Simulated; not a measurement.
# AcP2 (fluorite structure)

Level of theory: DFT, PBEsol, scalar-relativistic, no spin polarisation; plane waves to 600 eV with PAW datasets, Γ-centred 8×8×8 mesh, 0.05 eV Gaussian smearing. The datasets are the program's generated set soft_2.

```
Ac P
1.0
     0.00000    3.47278    3.47278
     3.47278    0.00000    3.47278
     3.47278    3.47278    0.00000
Ac P
1 2
Direct
  0.00000 0.00000 0.00000
  0.25000 0.25000 0.25000
  0.75000 0.75000 0.75000
```

The structure was built from a prototype; whether the compound forms in it isn't claimed.

The cell is relaxed to zero pressure at this level.

The cell has space group Fm-3m (read at 0.01 Å). In it the stress is 0.00, 0.00, 0.00, 0.00, 0.00, 0.00 GPa and the largest force component 0.000 eV/Å. Each change below starts from this cell, without further relaxation. Stress is in GPa, positive in compression, in the order xx, yy, zz, yz, xz, xy; energies are counted from the cell above and are free energies with the smearing's entropy, which match forces and stress in a metal.

Problem. What happens when atom 1 (Ac) is moved by 0.08 Å along z?

Solution. The energy changes by 21.7 meV per cell, and the force on it along the shift is -0.539 eV/Å (−F/u = 6.74 eV/Å²). Stress: 0.28, 0.28, -0.17, 0.00, 0.00, 0.00.
| atom | Fx (eV/Å) | Fy | Fz |
| --- | --- | --- | --- |
| Ac1 | 0.000 | 0.000 | -0.539 |
| P2 | 0.000 | 0.000 | 0.269 |
| P3 | 0.000 | 0.000 | 0.269 |
In a harmonic crystal the energy would rise by −½F·u = ½ × 6.74 × 0.08² eV = 21.6 meV, which matches.

Problem. What stress follows from an engineering strain of -2 % in xy, atoms carried along?

Solution. 0.03, 0.03, 0.03, 0.00, 0.00, 0.83 GPa; the energy changes by 4.3 meV per cell.
```
atom  Fx (eV/Å)     Fy      Fz
 Ac1      0.000  0.000   0.000
  P2      0.000  0.000   0.085
  P3      0.000  0.000  -0.085
```
The change of the stress over the strain gives a clamped-atom stiffness of about 42 GPa for this component.
In a harmonic crystal the energy would rise by V(½Cε² − σ₀ε), with σ₀ the stress of the unstrained cell, = 4.3 meV, which matches.

These numbers lack spin–orbit coupling. The cell is a metal with an odd number of electrons, and spin polarisation wasn't tried.

Cost: 3 timed runs behind this (PBEsol single point; inputs of 3 atoms) took 5.1 to 7.5 s of wall time each, on 4 threads of Intel Xeon Platinum 8259CL (Skylake/Cascade Lake). Launch command: `dft run input.yaml --threads 4 --pin off --max-ram 4096MiB --backend cpu --events-out ev --progress --plain --runs-dir out`. The hosts were shared, and the program was a development build.
